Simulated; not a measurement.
Formation energies at 0 K from the unnamed program at the PBE level (PAW), against ferromagnetic fcc Ni and diamond-type Ge in the same set-up, with no fitted corrections:

```
phase                               ΔH_f (eV/atom)
----------------------------------  --------------
NiGe, Pnma (Ni on 4c, Ge on 4c)             -0.304
Ni3Ge, Cu3Au type                           -0.284
Ni5Ge3, C2/c (Pearson symbol mS32)          -0.307
```

Q: Is Ni5Ge3, C2/c (Pearson symbol mS32) stable against these phases and the elements?

A: The lowest competing mixture is 0.50 Ni3Ge + 0.50 NiGe (fractions of atoms) at -0.294 eV/atom, so it lies 13 meV/atom below it and is stable within this set. The full set behind this holds at least three quarters of the ordered compounds of these elements in the selection from the Crystallography Open Database that was checked; others could change the result.

Standing as an ambient phase not checked: Ni5Ge3, C2/c (Pearson symbol mS32); Ni3Ge, Cu3Au type. All cells were relaxed under the symmetry of their starts (and spin orders); stability against distortions was not tested throughout. Rows with no word on spin ran without spin polarisation. Spin–orbit coupling is left out wherever it is not named.

Potentials: the earlier of the program's two PAW sets.

Formation energies count from the lowest solids of the elements computed at the same level, not from gases.
